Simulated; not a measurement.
**Ni2Pt3 and its competing phases**

Method: DFT PBE, scalar-relativistic, plane waves, PAW. Settings: cutoff 420 eV, Γ-centred meshes spaced at most about 0.3 Å⁻¹, and about 0.25 Å⁻¹ or finer for metals (2π included), Gaussian smearing. Spin is collinear.

Energies over the elements count from the elements' standard structures at the same level, with no fitted energy shifts.

These are static total energies at zero pressure. These runs have no spin–orbit coupling, which can matter for Pt. Another magnetic order may lie lower.

The competitors are the elements and 3 reference phases of this chemical system (from databases or known types: Ni3Pt, NiPt, NiPt3), relaxed at the same level; other known phases may be missing.

The candidate was reached from: Ni and Pt ordered on hcp sites.

```yaml
crystal:
  lattice:
    - [2.72144, 0.00000, 0.00000]
    - [-1.36072, 2.35683, 0.00000]
    - [0.00000, 0.00000, 22.00605]
  atoms:
    - { symbol: Ni, position: [0.33333, 0.66667, 0.04262] }
    - { symbol: Ni, position: [0.33333, 0.66667, 0.45738] }
    - { symbol: Ni, position: [0.66667, 0.33333, 0.54262] }
    - { symbol: Ni, position: [0.66667, 0.33333, 0.95738] }
    - { symbol: Pt, position: [0.33333, 0.66667, 0.25000] }
    - { symbol: Pt, position: [0.33333, 0.66667, 0.63886] }
    - { symbol: Pt, position: [0.33333, 0.66667, 0.86114] }
    - { symbol: Pt, position: [0.66667, 0.33333, 0.13886] }
    - { symbol: Pt, position: [0.66667, 0.33333, 0.36114] }
    - { symbol: Pt, position: [0.66667, 0.33333, 0.75000] }
```

Problem. Is it stable, and against what?

Solution. Not stable. Its formation energy is 0.050 eV/atom. The lowest competing mixture at this composition is this:

```tsv
phase	space group	source	share of atoms	ΔE_f (eV/atom)
NiPt	P4/mmm (No. 123)	Materials Project	0.6000	-0.093
NiPt3	Pm-3m (No. 221)	Materials Project	0.4000	-0.063
```

The mixture lies at -0.081 eV/atom, and the candidate lies 131 meV/atom above it. The candidate matches no cell in the subsets of the Crystallography Open Database and the Materials Project at hand. It is metastable at best. Whether it is a true minimum wasn't tested by phonons. It carries parallel moments up to 0.9 μB.
